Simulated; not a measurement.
CaO (rock salt, Fm-3m) at seven volumes, the unnamed program at the PBE level (PAW), scaled uniformly. One row is withheld.

```tsv
V (Å³/atom)	P (GPa)	gap on the k-mesh (eV)
12.823	?	?
13.246	7.47	3.64
13.669	3.43	3.65
14.092	0.00	3.66
14.514	-2.92	3.66
14.937	-5.41	3.66
15.360	-7.53	3.66
```

**Question.** Fit the shown pressures and predict the withheld one.

**Answer.** P = (3/2)B₀(x^(7/2) − x^(5/2))[1 + (3/4)(B′ − 4)(x − 1)] with x = (V₀/V)^(2/3). Least squares on the six rows gives V₀ = 14.092 Å³/atom, B₀ = 105 GPa, B′ = 4.37. At V = 12.823, x = 1.0649 and P = 12.18 GPa. The run itself gave 12.21 GPa.

**Question.** Do the same for the gap.

**Answer.** A parabola in y = ln(V/V₀) gives E_g = 3.66 + (0.2)y + (-2)y² eV; at y = -0.0944 that is 3.62 eV. The run gave 3.62 eV.

Symmetry was held in the PBE relaxation.

Potentials: the later of the program's two PAW sets.
